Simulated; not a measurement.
An input:

Input:
```yaml
crystal:
  lattice:
    - [4.6213, 0.0, 0.0]
    - [0.0, 4.6213, 0.0]
    - [0.0, 0.0, 3.0159]
  atoms:
    - { symbol: Mg, position: [0.0, 0.0, 0.0] }
    - { symbol: Mg, position: [0.5, 0.5, 0.5] }
    - { symbol: F, position: [0.3028, 0.3028, 0.0] }
    - { symbol: F, position: [0.1972, 0.8028, 0.5] }
    - { symbol: F, position: [0.6972, 0.6972, 0.0] }
    - { symbol: F, position: [0.8028, 0.1972, 0.5] }
kpoints:
  mp_grid: { grid: [5, 5, 8] }
basis: { xc_grid: 2 }
hamiltonian:
  xc: lda
  pseudopotentials: { kind: paw }
scf:
  occupations: { method: gaussian, width: 0.05 }
relax:
  f_tol: 0.02
  max_steps: 150
  cell: {}
output: { eigenvalues: true }
```

Question: How many symmetry operations and irreducible k-points will the run report?

Answer: 16 operations, 30 of 200 k-points.

Question: With a cutoff of 420 eV, how many plane waves at Γ?

Answer: 1243.

It took very roughly 17 core-seconds on shared server cores.

Space group P4_2/mnm (rutile). The cell was relaxed with LDA under the symmetry of its start.

Potentials: the later of the program's two PAW sets.

The program is a plane-wave DFT code.
